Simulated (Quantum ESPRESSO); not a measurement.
RbCaBr3, space group P4/mmm (No. 123):

```yaml
crystal:
  lattice:
    - [5.76537, 0.00000, 0.00000]
    - [0.00000, 5.76537, 0.00000]
    - [0.00000, 0.00000, 5.67932]
  atoms:
    - { symbol: Rb, position: [0.50000, 0.50000, 0.50000] }
    - { symbol: Ca, position: [0.00000, 0.00000, 0.00000] }
    - { symbol: Br, position: [0.50000, 0.00000, 0.00000] }
    - { symbol: Br, position: [0.00000, 0.50000, 0.00000] }
    - { symbol: Br, position: [0.00000, 0.00000, 0.50000] }
```
The cell was made here from a computed Materials Project entry: strained by -1 % along the cube axis and by +0.5 % across it, atoms relaxed (PBE without dispersion, pw.x of a modified build of Quantum ESPRESSO, symmetry kept). The parent is RbCaBr3 in Pm-3m; whether this form has been observed was not checked. Stability against distortions was not tested.

```tsv
site	Wyckoff letter	site symmetry
Rb	d	4/mmm
Ca	a	4/mmm
Br1	f	mmm
Br2	b	4/mmm
```

Cores are frozen. Against all-electron runs on small test molecules, this scheme's |Vzz| missed by −5 % on Br. Ca had no test against all-electron runs.

Question: Where does symmetry force the field gradient to vanish or to be axial, and what does PBE PAW (JTH datasets; density from pw.x of Quantum ESPRESSO, gradients reconstructed from it by a script) give?

Answer: 
```
site                                by symmetry  Vzz (a.u.)   η_Q
----  -----------------------------------------  ----------  ----
Rb    axial, η = 0 (an axis of order 3 or more)  under 0.02     –
Ca    axial, η = 0 (an axis of order 3 or more)      -0.048  0.00
Br1                                   η is free       0.952  0.06
Br2   axial, η = 0 (an axis of order 3 or more)       0.905  0.00
```
